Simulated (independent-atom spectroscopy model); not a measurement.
# Ion backscattering of Sr₂YAlFe₂O₇

Material: Sr₂YAlFe₂O₇, density 4.713 g/cm³ (from a DFT-relaxed cell). Simulated ion backscattering from a thin film (Rutherford cross sections with L'Ecuyer screening, mean atomic weights, no energy loss or resonances); ideal resolution, and atoms about as light as the ion give no peak.

Conditions: 3 MeV ⁷Li ions, scattering angle 165°.

```csv
energy (keV),assignment,relative intensity,kinematic factor,cross section (b/sr)
471,O,10.4,0.1570,0.0567
1053,Al,5.2,0.3511,0.198
1826,Fe,46.1,0.6086,0.875
2188,Sr,100.0,0.7294,1.90
2198,Y,52.7,0.7328,2.00
```
